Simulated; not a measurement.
MgS:
```cif
data_Mg2S2
_chemical_formula_sum 'Mg2 S2'
_space_group_name_H-M_alt 'P63mc'
_space_group_IT_number 186
_space_group_name_Hall 'P 6c -2c'
_cell_length_a 3.98462
_cell_length_b 3.98462
_cell_length_c 6.36024
_cell_angle_alpha 90.000
_cell_angle_beta 90.000
_cell_angle_gamma 120.000
loop_
_atom_site_label
_atom_site_type_symbol
_atom_site_symmetry_multiplicity
_atom_site_Wyckoff_symbol
_atom_site_fract_x
_atom_site_fract_y
_atom_site_fract_z
_atom_site_occupancy
Mg1 Mg 2 b 0.66667 0.33333 0.49660 1
S1 S 2 b 0.33333 0.66667 0.37839 1
```

Relaxed at zero pressure with LDA (plane waves, PAW).

### Question
The volume is raised by 6 % and shape and atoms relax at that volume. What pressure results, and how do the axes share the change?

### Answer
-3.2 GPa; a 1.9 %, b 1.9 %, c 2.1 %; the energy rises by 14 meV/atom.

### Question
The gap sampled on the k-mesh is 3.35 eV before. And after?

### Answer
3.07 eV.

### Question
Give the new structure.

### Answer

Space group P6₃mc (No. 186); a = 4.0593 Å, b = 4.0593 Å, c = 6.4962 Å, α = 90.00°, β = 90.00°, γ = 120.00°

```json
[
 {"atom": "Mg", "site": "2b", "symmetry": "3m.", "x": "0.6667", "y": "0.3333", "z": "0.4969"},
 {"atom": "S", "site": "2b", "symmetry": "3m.", "x": "0.3333", "y": "0.6667", "z": "0.3780"}
]
```

The phase is kept; no other phase was compared at this pressure.

Space group P6_3mc (wurtzite). The first step of the workflow began from a Materials Project structure, measured or hypothetical; the Crystallography Open Database copy checked does not list it. COD files the formula under space group No. 225, so this cell is another polymorph or a model. Its standing as an ambient phase is unchecked. The LDA relaxation kept the symmetry of its start; phonons on a q-mesh show no instability.

Potentials: the later of the program's two PAW sets.
